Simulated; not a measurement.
Relaxed polymorphs of WS2. Computed with PBEsol (plane waves to 420 eV, PAW, scalar-relativistic). One row is withheld; estimate it from its structure type and the other rows.

```json
[
 {"structure": "P6₃/mmc, hP6, AFLOW prototype AB2_hP6_194_c_f (C7, as in MoS2), non-magnetic", "coordination": "–", "E − E(first row) (eV/atom)": "0.000", "V (Å³/atom)": "18.14", "gap (eV, no SOC)": "1.10"},
 {"structure": "P4₂/mnm, tP6, rutile type, non-magnetic", "coordination": "W 6 (octahedral), S 3", "E − E(first row) (eV/atom)": "0.44", "V (Å³/atom)": "17.98", "gap (eV, no SOC)": "0.00"},
 {"structure": "P3m1, hP6, non-magnetic", "coordination": "–", "E − E(first row) (eV/atom)": "0.84", "V (Å³/atom)": "17.73", "gap (eV, no SOC)": "0.00"},
 {"structure": "Pn-3m, cP6, AFLOW prototype A2B_cP6_224_b_a (C3, as in Cu2O), non-magnetic", "coordination": "–", "E − E(first row) (eV/atom)": "0.90", "V (Å³/atom)": "22.19", "gap (eV, no SOC)": "0.00"},
 {"structure": "P-3m1, hP6, non-magnetic", "coordination": "–", "E − E(first row) (eV/atom)": "0.85", "V (Å³/atom)": "17.80", "gap (eV, no SOC)": "0.00"},
 {"structure": "I4₁/amd, tI12, anatase type, non-magnetic", "coordination": "W 6 (octahedral), S 3", "E − E(first row) (eV/atom)": "0.59", "V (Å³/atom)": "16.72", "gap (eV, no SOC)": "0.00"},
 {"structure": "P6₂22, hP9, AFLOW prototype A2B_hP9_180_j_c (C8, as in SiO2), non-magnetic", "coordination": "–", "E − E(first row) (eV/atom)": "…", "V (Å³/atom)": "…", "gap (eV, no SOC)": "…"},
 {"structure": "Pnnm, oP6, AFLOW prototype AB2_oP6_58_a_g (as in Fe2C), non-magnetic", "coordination": "–", "E − E(first row) (eV/atom)": "0.37", "V (Å³/atom)": "16.27", "gap (eV, no SOC)": "0.00"}
]
```

**Question.** What belongs in the gaps?

**Answer.** 
- P6₂22, hP9, AFLOW prototype A2B_hP9_180_j_c (C8, as in SiO2), non-magnetic, E − E(first row) (eV/atom): 0.92
- P6₂22, hP9, AFLOW prototype A2B_hP9_180_j_c (C8, as in SiO2), non-magnetic, V (Å³/atom): 35.24
- P6₂22, hP9, AFLOW prototype A2B_hP9_180_j_c (C8, as in SiO2), non-magnetic, gap (eV, no SOC): 0.00

The withheld cell: P6₂22 (No. 180), hP9, AFLOW prototype A2B_hP9_180_j_c (C8, as in SiO2); a = b = 6.8706 Å, c = 7.7571 Å, α = β = 90.00°, γ = 120.00°; W 3c (0.500, 0.000, 0.000); S 6j (0.411, 0.205, 0.167); non-magnetic. Coordination numbers (neighbours up to the widest gap in distance over summed covalent radii, below 1.35; n+m marks a second, longer set; metal–metal contacts left out).

1 run with a doubtful electronic state, a coarser numerical grid, an end not at rest or a source that can't be used is left out. 5 generated cells of layers, chains or molecules, poorly bound without dispersion, are left out. Each run could gain symmetry but not lose that of its start, so entries can be saddle points. From databases, or of a type measured for this composition: P6₃/mmc, hP6, AFLOW prototype AB2_hP6_194_c_f (C7, as in MoS2), non-magnetic; the others are generated cells (placed on structure types, drawn at random, substituted or restacked) that were not matched to a known phase here. All the rows come from runs without spin polarisation, so magnetic states of the generated cells are not ruled out. Energies are at zero temperature and pressure, without zero-point motion. Each cell has its own k-point mesh; energy differences are given only to the digits this allows. No spin polarisation in the result. Without a van der Waals term the distances between weakly bound units are poorly fixed. Without spin-orbit coupling the bands of the heavy element are not split, so the gap can be far off.
